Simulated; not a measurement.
ZrS2 (CdI2 type)

```
ZrS2
1.0
    3.63482     0.00000     0.00000
   -1.81741     3.14785     0.00000
    0.00000     0.00000     5.71966
Zr S
1 2
Direct
  0.00000   0.00000   0.00000
  0.33333   0.66667   0.25534
  0.66667   0.33333   0.74466
```

In each cell atom 3 (S, nearest neighbour Zr at 2.557 Å; its periodic images, 3.6 Å or more away, move with it) moves by s·(0.707, 0.707, 0.000) (along Cartesian [110]), the rest being held.

Method: PBE-D3(BJ) (plane waves to 420 eV, PAW, scalar-relativistic). k mesh 8×8×5 (Γ-centred), Fermi-Dirac smearing 0.05 eV. E stands for the smeared free energy. Compression counts positive. F∥ is the force on the atom along that direction. F⊥ is the part of the force across the line. ZrS2 is run without spin polarisation. ZrS2 was relaxed with its symmetry unable to fall. ΔE is measured from the undisplaced structure.

```
s (Å)   ΔE (meV/cell)  F∥ (eV/Å)  |F⊥| (eV/Å)  P (GPa)
------  -------------  ---------  -----------  -------
-0.510            819      3.782        3.085      6.7
-0.408            488      2.732        1.865      4.2
-0.306            256      1.848        0.992      2.2
-0.204            106      1.112        0.417      1.0
-0.102             25      0.504        0.097      0.2
0.000               0      0.000        0.002      0.0
0.102              22     -0.424        0.088      0.2
0.204              85     -0.789        0.340      0.8
0.306             182     -1.108        0.730      1.6
0.408             309     -1.384        1.236      2.7
0.510             462     -1.617        1.835      4.0
```

Key numbers:

- Energy at s = 0.510 Å = 462 meV/cell
- Force along the line at s = -0.510 Å = 3.78 eV/Å
- Symmetry of the curve = not even: the negative side lies higher at ±0.510 Å
- Shape of the curve = a single well with its minimum at or next to zero displacement
- Force constant k = d²E/ds² at s = 0 (finite differences) = 4.51 eV/Å²
- Harmonic estimate at the end of the scan = ½ks² = 587 meV/cell against the computed 462 meV/cell, so the well is softer than harmonic there

(A displaced cell: forces are minus the slopes of the energy, force constants its curvatures, and phonons follow from these.)
